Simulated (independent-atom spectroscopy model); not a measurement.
## Ion backscattering of Ba₂Co₄ClO₇

Material: Ba₂Co₄ClO₇, density 4.987 g/cm³ (from a DFT-relaxed cell). Simulated ion backscattering from a thin film (Rutherford cross sections with L'Ecuyer screening, mean atomic weights, no energy loss or resonances); ideal resolution, and atoms about as light as the ion give no peak.

Conditions: 0.3 MeV ¹H ions, scattering angle 160°.

```tsv
energy (keV)	assignment	relative intensity	kinematic factor	cross section (b/sr)
234.9	O	7.3	0.7830	0.970
268.7	Cl	4.7	0.8956	4.39
280.8	Co	47.5	0.9358	11.0
291.6	Ba	100.0	0.9719	46.3
```
